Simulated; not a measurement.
P:
Space group I4₁32 (No. 214); a = b = c = 5.991 Å, α = β = γ = 90.00°

```
atom  site  symmetry       x       y       z
----  ----  --------  ------  ------  ------
P       8a       .32  0.1250  0.1250  0.1250
```
(The calculation used a cell of 4 atoms; values per cell refer to that cell.)

Relaxed with r²SCAN.

Tabulate the valence density and the electron localisation function along the shortest P–P contact (2.12 Å), the unnamed program at the r²SCAN level (PAW).



```tsv
distance from P (Å)	density (e/Å³)	ELF
0.21	0.15	0.00
0.32	0.30	0.03
0.42	0.50	0.20
0.53	0.69	0.52
0.64	0.82	0.74
0.74	0.88	0.83
0.85	0.88	0.86
0.95	0.86	0.87
1.06	0.85	0.87
1.17	0.86	0.87
1.27	0.88	0.86
1.38	0.88	0.83
1.48	0.82	0.74
1.59	0.69	0.52
1.69	0.50	0.20
1.80	0.30	0.03
1.91	0.15	0.00
```

The density is the valence pseudo-density with augmentation charge, so density and ELF within about 1 Å of a nucleus are not all-electron values.

Space group I4_132. The start of the workflow was typed in or built on a structure type; neither database checked (COD, Materials Project) lists it. It is not the phase usual at ambient conditions (space group No. 64). Symmetry was held in the r²SCAN relaxation; its stability against distortions is not shown here. The volume moved by 28 % from the start of the relaxation.

Potentials: the earlier of the program's two PAW sets. The files were generated under PBE; for other functionals the program regenerates the frozen cores, and for LDA and PBEsol the local potential too.
